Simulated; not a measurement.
A starting guess for YbSi₂:

```
CELL_PARAMETERS angstrom
     -1.78336     1.78336     4.36484
      1.78336    -1.78336     4.36484
      1.78336     1.78336    -4.36484
ATOMIC_POSITIONS crystal
  Yb 0.00000 0.00000 0.00000
  Si 0.33530 0.33530 0.00000
  Si 0.66470 0.66470 0.00000
```

Spin-polarised; directions of the starting spins, atom by atom: ↑ 0 0.

Question: What pressure and largest force component does PBE in a plane-wave PAW code find here?

Answer: 5.0 GPa and 1.02 eV/Å.

Question: Cell and atoms are relaxed under the start's symmetry. What changes?

Answer: The volume grows by 2.1 % and the energy changes by -376 meV/atom; space group I4/mmm. Structure at the end of this first relaxation, on a coarse k-mesh:
```
CELL_PARAMETERS angstrom
     -1.67934     1.67934     5.02441
      1.67934    -1.67934     5.02441
      1.67934     1.67934    -5.02441
ATOMIC_POSITIONS crystal
  Yb 0.00000 0.00000 0.00000
  Si 0.29622 0.29622 0.00000
  Si 0.70378 0.70378 0.00000
```

A made-up cell: these elements were put on the sites of a structure type; neither database checked (COD, Materials Project) lists it. COD files the formula under space group No. 191. Its standing as an ambient phase is unchecked. The cell was relaxed with PBE under the symmetry of its start; its stability against distortions is not shown here. The workflow began spin-polarised and lost its moments. The cell computed holds one magnetic atom, so no antiferromagnetic order was within reach. The 4f shell is in the valence. No Hubbard U is applied. Scalar-relativistic: spin–orbit coupling is off unless named, which matters more the heavier the elements.

Potentials: the later of the program's two PAW sets.
